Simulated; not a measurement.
Values for one crystal, relaxed and computed with an electronic-structure code at the PBEsol level (PAW); other levels are named.

Volume per atom: 9.39 Å³
Band gap: 0.54 eV (indirect)
Electron effective mass with spin–orbit coupling: 0.18, 0.18, 0.47 mₑ (principal values)
Hole effective mass with spin–orbit coupling: 0.28, 1.1, 4.3 mₑ (principal values)
Smallest direct gap on the standard path: 2.80 eV
Valence-band maximum: on the K–Γ line, 53 % of the way from K
Gap with spin–orbit coupling: 0.54 eV

Q: Which of these materials gives this?
A) Si3N4, Fd-3m (Si on 16c, Si on 8b, N on 32e)
B) GaN, rock salt
C) ScAl3N4, P-6m2 (Pearson symbol hP8)
D) Al3SiCN3, P3m1 (Pearson symbol hP8)

A: B, GaN, rock salt

Space group Fm-3m (rock salt). This is a known high-pressure phase of the composition, computed here at zero pressure and temperature. Symmetry was held in the PBEsol relaxation; its stability against distortions is not shown here. Scalar-relativistic: spin–orbit coupling is off unless named, which matters more the heavier the elements.

Potentials: the earlier of the program's two PAW sets. The files were generated under PBE; for other functionals the program regenerates the frozen cores, and for LDA and PBEsol the local potential too.
